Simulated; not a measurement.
LaCl$_{3}$ in space group P6_3/m (No. 176; La on 2c, Cl on 6h) under volume change, r²SCAN (plane waves, PAW), shape and atoms relaxed at each volume.

```
V (Å³/atom)  E − E(relaxed) (meV/atom)  P (GPa)  gap on the k-mesh (eV)
-----------  -------------------------  -------  ----------------------
24.575                            27.6     3.99                    4.55
25.385                               …        …                       …
26.195                               …        …                       …
27.005                             0.0     0.00                    4.35
27.815                             2.4    -0.95                    4.26
28.625                             9.0    -1.67                    4.17
29.436                            19.0    -2.24                    4.09
```

Question: Some entries are withheld; supply them.

Answer: 
- 25.385, E − E(relaxed) (meV/atom): 11.6
- 25.385, P (GPa): 2.43
- 25.385, gap on the k-mesh (eV): 4.53
- 26.195, E − E(relaxed) (meV/atom): 2.7
- 26.195, P (GPa): 1.12
- 26.195, gap on the k-mesh (eV): 4.44

Question: What does a third-order Birch–Murnaghan fit give for V₀, B₀ and B′?

Answer: V₀ = 27.00 Å³/atom, B₀ = 33.1 GPa, B′ = 5.3.

Question: How does the gap respond to pressure near equilibrium?

Answer: It widens under compression, from 4.26 eV at -0.95 GPa through 4.35 eV at zero pressure to 4.44 eV at 1.12 GPa (for the gap sampled on this mesh). At stronger compression the rise flattens: 4.53 eV at 2.43 GPa and 4.55 eV at 3.99 GPa.

The first step of the workflow began from a Materials Project structure, measured or hypothetical; the Crystallography Open Database copy checked does not list it. Whether it is the stable phase at ambient conditions was not checked. The r²SCAN relaxation kept the symmetry of its start; whether a distortion lowers the energy is not shown. Scalar-relativistic: spin–orbit coupling is off unless named, which matters more the heavier the elements.

Potentials: the later of the program's two PAW sets.
